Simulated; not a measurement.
Given:

TiO$_{2}$:
```xyz
6
Lattice="4.5969 0.0000 0.0000 0.0000 4.5969 0.0000 0.0000 0.0000 2.9536" Properties=species:S:1:pos:R:3 pbc="T T T"
Ti     0.0000     0.0000     0.0000
Ti     2.2985     2.2985     1.4768
O      1.4004     1.4004     0.0000
O      3.6988     0.8981     1.4768
O      0.8981     3.6988     1.4768
O      3.1966     3.1966     0.0000
```

This is the r²SCAN-relaxed structure.

All from the unnamed program at the r²SCAN level (PAW), unless another level is named. Predict the Bader charges.

Ti +2.38, O -1.19 e.

Space group P4_2/mnm (rutile). The cell was relaxed with r²SCAN under the symmetry of its start. The run is not spin-polarised.

Potentials: the later of the program's two PAW sets.
